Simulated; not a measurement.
TiW₂C₂O₂:
```xyz
7
Lattice="2.9262 0.0000 0.0000 -1.4631 2.5342 0.0000 0.0000 0.0000 41.0000" Properties=species:S:1:pos:R:3 pbc="T T F"
O      1.4631     0.8447    16.7078
W      0.0000     1.6895    17.9083
C      1.4631     0.8447    19.2094
Ti     0.0000     0.0000    20.5000
C      0.0000     1.6895    21.7906
W      1.4631     0.8447    23.0917
O      0.0000     1.6895    24.2922
```
The layer is periodic in x and y and isolated along z.

In-plane strain on the r²SCAN+D4-relaxed layer, atoms relaxed; r²SCAN+D4 in a plane-wave PAW code. Strained cells keep their symmetry and size, so buckling under compression is not allowed; words on stability below refer to the unstrained layer.

```csv
strain x / y (%),ΔE (meV/atom),tension xx (N/m),tension yy (N/m),thickness (Å),work function (eV)
-2 / -2,___,___,___,___,___
-1 / 0,1.9,-5.96,-1.80,7.60,6.90
0 / 0,0.0,0.00,0.00,7.58,6.85
1 / 0,1.9,5.59,1.73,7.56,6.86
2 / 2,___,___,___,___,___
```

Problem. What belongs in the gaps?

Solution. 
- -2 / -2, ΔE (meV/atom): 20.8
- -2 / -2, tension xx (N/m): -16.41
- -2 / -2, tension yy (N/m): -16.41
- -2 / -2, thickness (Å): 7.67
- -2 / -2, work function (eV): 6.95
- 2 / 2, ΔE (meV/atom): 19.1
- 2 / 2, tension xx (N/m): 13.84
- 2 / 2, tension yy (N/m): 13.84
- 2 / 2, thickness (Å): 7.51
- 2 / 2, work function (eV): 6.75

Space group P-3m1 (ordered double-metal MXene-type). The layer was typed in or built on a layer type; whether it exists free-standing was not checked. The r²SCAN+D4 relaxation kept the symmetry of its start; its stability against distortions is not shown here. No spin polarisation was allowed. No Hubbard U is applied. Spin–orbit coupling is left out wherever it is not named.

Potentials: the later of the program's two PAW sets.
